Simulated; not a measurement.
Gd (hcp (Mg type)), relaxed and computed with several functionals (plane waves, PAW). All runs are antiferromagnetic, whereas real gadolinium orders as a ferromagnet. Much of their spread follows the volume that each gives.

```
functional  V (Å³/atom)  B₀ by P(V) fit (GPa)
----------  -----------  --------------------
PBE               32.89                  33.7
LDA               28.92                  41.3
PBE+D3(BJ)        30.72                  36.8
PBEsol            30.63                     ?
```

Problem. Fit a straight line to ln B₀ against ln V and predict the withheld value.

Solution. Least squares on the 3 shown rows: ln B₀ = -1.57 × ln V + (8.996), with a scatter of 1 %. For PBEsol this gives 37.5. The run itself gave 37.3, within the scatter.

The 4f shell is in the valence, and the state reached may lie above the lowest one. Spin orders computed, not proven ground states: Gd, hcp (Mg type) with PBE antiferromagnetic; Gd, hcp (Mg type) with LDA antiferromagnetic; Gd, hcp (Mg type) with PBE+D3(BJ) antiferromagnetic; Gd, hcp (Mg type) with PBEsol antiferromagnetic. All cells were relaxed under the symmetry of their starts (and spin orders); stability against distortions was not tested throughout. No Hubbard U is applied. Scalar-relativistic: spin–orbit coupling is off unless named, which matters more the heavier the elements.

Potentials: the later of the program's two PAW sets.

The program is a plane-wave DFT code.
